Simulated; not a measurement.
Li:
```xyz
4
Lattice="2.9573 0.0000 0.0000 -1.4787 2.5611 0.0000 0.0000 0.0000 9.6447" Properties=species:S:1:pos:R:3 pbc="T T T"
Li     0.0000     0.0000     0.0000
Li     0.0000     0.0000     4.8224
Li     0.0000     1.7074     2.4112
Li     1.4787     0.8537     7.2335
```

Relaxed with PBE+D3(BJ).

**Question.** Which orbitals make up the states near the Fermi level at the PBE+D3(BJ) level (PAW)?

**Answer.** Within 0.5 eV of the Fermi level: Li 2s 64 %, outside the projected shells 35 %. Projections are on Löwdin-orthogonalised atomic valence shells; empty p or d shells of many metals are not among them.

**Question.** Tabulate the density of states.

**Answer.** States/eV per cell of 4 atoms, in 0.25 eV bins, energy from the Fermi level.

| E (eV) | total | Li 2s | Li 1s |
|---|---|---|---|
| -3.85 | 0.00 | 0.00 | 0.00 |
| -3.60 | 0.23 | 0.21 | 0.02 |
| -3.35 | 0.47 | 0.43 | 0.04 |
| -3.10 | 0.63 | 0.58 | 0.04 |
| -2.85 | 0.74 | 0.70 | 0.04 |
| -2.60 | 0.85 | 0.80 | 0.03 |
| -2.35 | 0.94 | 0.90 | 0.03 |
| -2.10 | 1.02 | 0.98 | 0.02 |
| -1.85 | 1.10 | 1.06 | 0.01 |
| -1.60 | 1.18 | 1.13 | 0.01 |
| -1.35 | 1.28 | 1.20 | 0.00 |
| -1.10 | 1.32 | 1.22 | 0.00 |
| -0.85 | 1.41 | 1.26 | 0.00 |
| -0.60 | 1.52 | 1.29 | 0.00 |
| -0.35 | 1.66 | 1.29 | 0.01 |
| -0.10 | 1.94 | 1.28 | 0.01 |
| 0.15 | 1.92 | 1.14 | 0.02 |
| 0.40 | 1.82 | 0.96 | 0.02 |
| 0.65 | 1.67 | 0.76 | 0.02 |
| 0.90 | 1.62 | 0.59 | 0.01 |
| 1.15 | 1.60 | 0.48 | 0.01 |
| 1.40 | 1.64 | 0.46 | 0.01 |
| 1.65 | 1.50 | 0.36 | 0.01 |
| 1.90 | 1.26 | 0.27 | 0.01 |
| 2.15 | 1.12 | 0.20 | 0.01 |
| 2.40 | 0.87 | 0.14 | 0.00 |
| 2.65 | 0.50 | 0.06 | 0.00 |
| 2.90 | 0.41 | 0.05 | 0.00 |
| 3.15 | 0.40 | 0.04 | 0.00 |
| 3.40 | 1.00 | 0.34 | 0.01 |
| 3.65 | 2.06 | 0.77 | 0.02 |
| 3.90 | 3.66 | 1.53 | 0.04 |
| 4.15 | 1.65 | 0.48 | 0.01 |
| 4.40 | 1.81 | 0.40 | 0.01 |
| 4.65 | 1.67 | 0.29 | 0.01 |

Space group P6_3/mmc (dhcp (α-La type)). The first step of the workflow began from a Materials Project structure, measured or hypothetical; the Crystallography Open Database files this formula in space group No. 194, but the cells were not matched. It is not the phase usual at ambient conditions (space group No. 229). Symmetry was held in the PBE+D3(BJ) relaxation; whether a distortion lowers the energy is not shown. The pairwise dispersion correction was not fitted to metals.

Potentials: the later of the program's two PAW sets.
